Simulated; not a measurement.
How the vibrations of Al$_{2}$Ru change with volume

These are results of an electronic-structure code, DFT LDA, scalar-relativistic, plane waves, PAW, not measurements. Cutoff 420 eV, 10×10×10 k-points (Γ-centred), Gaussian smearing of 0.01 eV. No spin polarisation. Phonons by linear response, acoustic sum rule imposed.

The cell, relaxed at this level:
```
CELL_PARAMETERS angstrom
0.00000 3.95797 4.35080
2.33227 0.00000 4.35080
2.33227 3.95797 0.00000
ATOMIC_POSITIONS crystal
Al 0.07886 0.42114 0.07886
Al 0.42114 0.07886 0.42114
Al 0.17114 0.82886 0.17114
Al 0.82886 0.17114 0.82886
Ru 0.75000 0.75000 0.75000
Ru 0.50000 0.50000 0.50000
```

Cells at 0.98 and 1.02 times the equilibrium volume were relaxed in shape and atoms as far as symmetry leaves them free; γ = −d ln ν / d ln V, modes matched by rank.

Question: Give the optical frequencies at Γ (cm⁻¹) at the three volumes and the mode Grüneisen parameters.

Answer:
```
0.98 V    V  1.02 V     γ  degeneracy
   141  135     129  2.14           1
   192  183     173  2.52           1
   214  211     208  0.74           1
   234  229     223  1.27           1
   256  245     234  2.18           1
   256  247     237  1.89           1
   260  248     239  2.12           1
   278  271     263  1.38           1
   315  302     290  2.01           1
   364  351     338  1.81           1
   370  357     343  1.88           1
   398  386     374  1.57           1
   409  397     385  1.54           1
   430  418     407  1.34           1
   488  475     463  1.33           1
```

Question: What pressures hold the two strained cells, and what bulk modulus follows?

Answer: 3.97 GPa at 0.98 V and -3.56 GPa at 1.02 V, so B = −dP/d ln V ≈ 188 GPa.

Question: How does the gap respond?

Answer: It is 0.09, 0.08 and 0.07 eV at 0.98, 1 and 1.02 V: dE_g/d ln V = -0.4 eV.

Wall times, where recorded: LDA cell relaxation (6 atoms), 50 s; LDA fixed-volume relaxation (2 runs, 6 atoms), 43 to 60 s each; LDA phonon run (3 runs), 2.2 to 4 min each. They ran on 2 threads of Intel Xeon 6975P-C (Granite Rapids) or virtual AMD Turin (Zen 5). Launch command of the longest: `dft run input.yaml --threads 2 --pin off --max-ram 6144MiB --backend cpu --events-out ev --progress --plain --runs-dir out`. The times give a sense of scale, and aren't a controlled comparison. The hosts were shared, and the program was a development build.
